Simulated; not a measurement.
A geometry of Bi away from equilibrium: the start of the relaxation of a generated cell, Bi placed in the AFLOW prototype A_hP6_194_h (as in C). The numbers are results of PBE (plane waves to 420 eV, PAW, scalar-relativistic), not measurements. Γ-centred k-mesh 5×5×8 on the run's cell (coarser than for final values), Fermi–Dirac smearing 0.05 eV.

```xyz
6
Lattice="7.4086 0.0000 0.0000 -3.7043 6.4160 0.0000 0.0000 0.0000 4.2147" Properties=species:S:1:pos:R:3 pbc="T T T"
Bi     0.0000     5.7486     1.0537
Bi     2.4301     2.8743     3.1610
Bi    -1.2742     3.5417     1.0537
Bi     3.7043     0.6674     3.1610
Bi     1.2742     3.5417     1.0537
Bi     4.9785     2.8743     3.1610
```

### Question
Predict the force on each atom, in eV/Å.

### Answer
| atom | Fx | Fy | Fz |
|---|---|---|---|
| Bi1 | 0.00 | 3.01 | 0.00 |
| Bi2 | -2.60 | 1.50 | 0.00 |
| Bi3 | -2.60 | -1.50 | 0.00 |
| Bi4 | 0.00 | -3.01 | 0.00 |
| Bi5 | 2.60 | -1.50 | 0.00 |
| Bi6 | 2.60 | 1.50 | 0.00 |

### Question
What is the pressure?

### Answer
+60.7 GPa, compression positive.

### Question
How much energy per atom can still be gained by relaxing?

### Answer
3.44 to 3.45 eV/atom (the two k-meshes of the run give this range); the path ends in P6₃/mmc (No. 194).

No spin polarisation in the result.

The run could not lose the symmetry of its start, so the end can be a saddle point.

The end of the path is a generated cell of Bi: the first start was made by placing the elements on the sites of a structure type, and the end was not matched to a known phase here, so it may be hypothetical. Known forms of Bi include space group No. 166.
